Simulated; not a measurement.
CaSn$_{3}$ (Cu3Au type), relaxed with r²SCAN (plane waves, PAW): a = 4.738 Å, b = 4.738 Å, c = 4.738 Å, α = 90.00°, β = 90.00°, γ = 90.00°.

| Property | Result |
|---|---|
| ΔH_f (eV/atom) | -0.36 |

Problem. The same phase is relaxed and computed with PBE in the same code. What are the cell and these values now?

Solution. a = b = c = 4.776 Å, α = β = γ = 90.00°.

* **ΔH_f (eV/atom)**: -0.39

Standing as an ambient phase not checked: CaSn3, Cu3Au type. All cells were relaxed under the symmetry of their starts (and spin orders); stability against distortions was not tested throughout. Spin–orbit coupling is left out wherever it is not named.

Potentials: the later of the program's two PAW sets.

The program is a plane-wave DFT code.

Formation energies count from the lowest solids of the elements computed at the same level, not from gases.
